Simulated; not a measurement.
With DFT-PBEsol with PAW potentials, CaTiO3 in the cubic perovskite structure (Pm-3m) relaxes to a = 3.841 Å. Ca has 12 nearest neighbours from 2.72 Å (cuboctahedral); Ti has 6 nearest neighbours from 1.92 Å (octahedral). Against the elements it lies at -3.14 eV/atom, with no fitted shifts.

The Kohn–Sham gap is 1.89 eV (indirect). The valence maximum lies at R and the conduction minimum at Γ. The screened hybrid HSE06 puts the gap at 3.42 eV.

The bulk modulus is 190 GPa. The relaxed-ion elastic constants in GPa are C11 = 367, C12 = 102, C44 = 98.6. The elastic constants imply a Debye temperature near 777 K. Perturbation theory gives ε∞ = 6.28. Born charges are Ca +2.58, Ti +7.25, O -3.28 e. Bader charges are Ca +1.60, Ti +2.23, O -1.28 e.

The workflow started from an entry of the Crystallography Open Database (COD), which files this formula under 5 space groups. Whether it is the stable phase at ambient conditions was not checked. The PBEsol relaxation kept the symmetry of its start; its stability against distortions is not shown here. No spin polarisation was allowed. The references are the lowest solids computed at this level, not always the standard phases (solids in place of the gases).

Potentials: the later of the program's two PAW sets.
